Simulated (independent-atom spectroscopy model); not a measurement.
YPt₃: electron backscattering and penetration

Material: YPt₃, density 16.53 g/cm³ (from a cell in the Crystallography Open Database). Simulated by single-scattering Monte Carlo in a thick homogeneous target (6000 tracks per energy, so values carry statistical noise): Dirac partial-wave elastic cross sections of free atoms and continuous slowing down by the Joy-Luo formula, without straggling or secondary electrons. Tracks are followed down to 3 % of the beam energy or 100 eV, whichever is larger.

Input settings:

```yaml
task: "sem"
elements: ["Y", "Pt"]
counts: [1, 3]
density: 16.53   # g/cm^3
beam_energy: [2, 3, 25]   # keV
tilt: 60   # deg
```

Beam tilt 60° from the normal.

```tsv
beam (keV)	backscatter coefficient	mean exit energy / beam energy	depth holding 99 % of tracks (nm)	median deposition depth (nm)	radius holding 90 % of exits (nm)
2	0.58	0.74	21	4.3	12
3	0.59	0.77	36	7.6	19
25	0.63	0.83	780	210	410
```

Run: 0.71 s of CPU time on 1 thread of Intel(R) Xeon(R) Processor @ 2.60GHz (shared host), peak memory 0.87 GiB.
